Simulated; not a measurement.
### Question
K$_{3}$BrO (anti-perovskite, Pm-3m) is relaxed with r²SCAN in a plane-wave PAW code. What lattice parameters of the conventional cell result?

### Answer
a = 5.191 Å.

### Question
Is it a metal or does it have a gap at this level?

### Answer
A gap of 1.36 eV, direct.

The workflow started from a Materials Project entry (that database holds measured and hypothetical structures alike); the Crystallography Open Database copy checked does not list it. Whether it is the stable phase at ambient conditions was not checked. The cell was relaxed with r²SCAN under the symmetry of its start; its stability against distortions is not shown here. Spin–orbit coupling is left out wherever it is not named.

Potentials: the later of the program's two PAW sets.
